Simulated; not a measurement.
## Ca2AlH8S2ClO12F2: checking a database structure before trusting its electric field gradients

The cell is a structure deposited in the COD, taken as it stands.

Space group I4/m (No. 87); a = 6.8700, c = 13.3420 Å.

```
site  Wyckoff  site symmetry       x       y       z
  Ca       4e            4..  0.0000  0.0000  0.7015
  Al       2a          4/m..  0.0000  0.0000  0.0000
   H      16i              1  0.0780  0.3270  0.0510
   S       4d           -4..  0.0000  0.5000  0.2500
  Cl       2b          4/m..  0.0000  0.0000  0.5000
 O15      16i              1  0.8372  0.5635  0.1859
 O23       8h            m..  0.0594  0.2727  0.0000
   F       4e            4..  0.0000  0.0000  0.8688
```

One atom of each set is listed; the run and its k-mesh use a cell of 28 atoms with edges of 8.25, 8.25, 8.25 Å.

Level of theory: DFT, PBE, plane waves and PAW, scalar-relativistic, 420 eV cutoff, Γ-centred 5×5×5 k-points, Fermi–Dirac smearing 0.02 eV.

Q: Do the atoms and the cell lie near the calculated equilibrium?

A: No. The largest force is 18 eV/Å, on atom 23 (O: 2 H at 0.79 Å, 1 Al at 1.92 Å), and the pressure is 22.8 GPa, with principal stresses up to 46 GPa in size. Bonds to hydrogen as short as 0.79 Å are the usual result of locating hydrogen with X-rays, and they can account for much of this: hydrogen has to be relaxed before the gradients can be taken for those of the compound.

Timing: the run behind this (28 atoms in its input) took 57 s of wall time on one thread of Arm Neoverse V2. Launch command: `dft run input.yaml --threads 1 --pin off --max-ram 3072MiB --backend cpu --events-out ev --progress --plain --runs-dir out`. The host was shared with other jobs. The program was a development build.
